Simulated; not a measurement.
# Sb: stiffness from a series of strains

```yaml
crystal:
  lattice:
    - [2.15060, 1.24165, 3.74400]
    - [-2.15060, 1.24165, 3.74400]
    - [0.00000, -2.48330, 3.74400]
  atoms:
    - { symbol: Sb, position: [0.23364, 0.23364, 0.23364] }
    - { symbol: Sb, position: [0.76636, 0.76636, 0.76636] }
```

Atom numbers follow the list: Sb1, Sb2.

The cell is a measured one (Crystallography Open Database entry 9009654); the temperature and pressure of the measurement aren't taken into account, and nothing was relaxed.

Spin–orbit coupling is left out, though it moves levels of the heavy atoms by tenths of an eV or more.

All numbers below come from DFT, LDA, all-electron LAPW, scalar-relativistic.

Numerical set-up: a Γ-centred 12×12×12 k mesh, Fermi–Dirac smearing of 0.03 eV, basis error target 0.5 meV/atom, no spin polarisation.

The strain is applied along the Cartesian axes of the cell as listed (the other components stay zero). Fractional coordinates are held (clamped ions).

σ is the change of stress from the unstrained cell, whose pressure is -0.82 GPa (positive in compression); in σ tension is positive, so slopes are stress–strain coefficients at that pressure. In a metal the k mesh adds noise.

Only quantities that a quadratic follows smoothly over the whole series are listed; rougher ones are left out.

```
    εzz  σzz (GPa)  σxx (GPa)
-0.0200      -1.48      -0.82
-0.0100      -0.72      -0.40
 0.0000       0.00       0.00
 0.0200       1.34       0.73
```

Task: Fit the series and read off the stiffness at zero strain.

Result: Least-squares fits y = p0 + p1 x + p2 x² to the rows give σzz (GPa): p1 = 70.5, p2 = -180; σxx (GPa): p1 = 38.8, p2 = -110. So C33 = 70 GPa and C13 = 39 GPa, for these axes.

Task: One run, at εzz = 0.0100, is withheld. Predict its row.

Result: The fits give 0.69, 0.38; the run gave 0.69, 0.37.

Time and hardware: 5 timed runs behind this (inputs of 2 atoms) took 58 to 78 s of wall time each (median 58 s), on one thread of Arm Neoverse V1 or Arm Neoverse V2. Launch command: `dft run input.yaml --threads 1 --pin off --max-ram 3072MiB --backend cpu --events-out ev --progress --plain --runs-dir out`. The hosts were shared, and the program was a development build.
